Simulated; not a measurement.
In PBE (plane waves, PAW), Hg in the bcc (W type) structure (Im-3m) relaxes to a = 3.890 Å. Hg has 8 nearest neighbours from 3.37 Å (cubic).

Electronic character: metallic (no gap).

The workflow started from a Materials Project entry (that database holds measured and hypothetical structures alike); the Crystallography Open Database copy checked does not list it. It is not the usual solid phase (space group No. 166). The PBE relaxation kept the symmetry of its start; whether a distortion lowers the energy is not shown. The substance is a gas or liquid at ambient conditions. Scalar-relativistic: spin–orbit coupling is off unless named, which matters more the heavier the elements.

Potentials: the later of the program's two PAW sets.
